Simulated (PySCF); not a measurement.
A molecule has these computed properties:

- orbital gap (r2SCAN/def2-TZVP, PySCF; gas phase, geometry PBE0-D3(BJ)/def2-SVP): 7.46 eV
- highest occupied level (PBE/def2-TZVP, PySCF; gas phase, geometry PBE0-D3(BJ)/def2-SVP): -6.79 eV
- mean static polarisability (PBE/def2-TZVP, PySCF; gas phase, geometry PBE0-D3(BJ)/def2-SVP): 36.6 bohr³
- dipole moment (PBE/def2-TZVP, PySCF; gas phase, geometry PBE0-D3(BJ)/def2-SVP): 2.01 D
- mean static polarisability (r2SCAN/def2-TZVP, PySCF; gas phase, geometry PBE0-D3(BJ)/def2-SVP): 35.6 bohr³
- orbital gap (PBE/def2-TZVP, PySCF; gas phase, geometry PBE0-D3(BJ)/def2-SVP): 6.69 eV
- highest occupied level (r2SCAN/def2-TZVP, PySCF; gas phase, geometry PBE0-D3(BJ)/def2-SVP): -7.09 eV
- dipole moment (r2SCAN/def2-TZVP, PySCF; gas phase, geometry PBE0-D3(BJ)/def2-SVP): 2.10 D

Q: Identify it.
A) C3H3F3 (SMILES F[C@H]1CC1(F)F)
B) C5H5FO (SMILES O=C1CCC=C1F)
C) CH3Cl2In (SMILES [CH3][In]([Cl])[Cl])
D) C5H4F2O (SMILES O=C1/C(=C/F)C[C@H]1F)

A: A, C3H3F3 (SMILES F[C@H]1CC1(F)F). The others differ: CH3Cl2In (SMILES [CH3][In]([Cl])[Cl]) has mean static polarisability 76.4 bohr³ (PBE/def2-TZVP, PySCF; gas phase, geometry B3LYP-D3(BJ)/def2-SVP) and mean static polarisability 74.1 bohr³ (r2SCAN/def2-TZVP, PySCF; gas phase, geometry B3LYP-D3(BJ)/def2-SVP); C5H4F2O (SMILES O=C1/C(=C/F)C[C@H]1F) has orbital gap 2.86 eV (PBE/def2-TZVP, PySCF) and dipole moment 2.85 D (PBE/def2-TZVP, PySCF); C5H5FO (SMILES O=C1CCC=C1F) has dipole moment 4.17 D (PBE/def2-TZVP, PySCF) and orbital gap 3.28 eV (PBE/def2-TZVP, PySCF).
